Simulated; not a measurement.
Values for one crystal, relaxed and computed with r²SCAN in a plane-wave PAW code; other levels are named.

```yaml
volume_per_atom: 29.32 Å³
band_gap: 2.69 eV (indirect)
conduction_band_minimum: at Γ
Formation energy from the elements (no fitted shifts): -990 meV/atom
smallest_direct_gap_on_the_standard_path: 2.81 eV
Pressure derivative B′: 6.9
electron_effective_mass: 0.32, 0.34, 0.34 mₑ (principal values)
```

**Question.** Which of these materials gives this?
A) AlN, Pm-3n (Al on 6c, N on 6d)
B) Rb2NaAlF6, Fm-3m (Rb on 8c, Na on 4b, Al on 4a, F on 24e)
C) AlCuBr4, P-42c (Al on 2b, Cu on 2f, Br on 8n)
D) TiBr2, nearly CdI2 type

**Answer.** C, AlCuBr4, P-42c (Al on 2b, Cu on 2f, Br on 8n)

The workflow started from a Materials Project entry (that database holds measured and hypothetical structures alike); the Crystallography Open Database files this formula in space group No. 112, but the cells were not matched. Whether it is the stable phase at ambient conditions was not checked. Symmetry was held in the r²SCAN relaxation; its stability against distortions is not shown here. The run is not spin-polarised. The references are the lowest solids computed at this level, not always the standard phases. Scalar-relativistic: spin–orbit coupling is off unless named, which matters more the heavier the elements.

Potentials: the later of the program's two PAW sets.
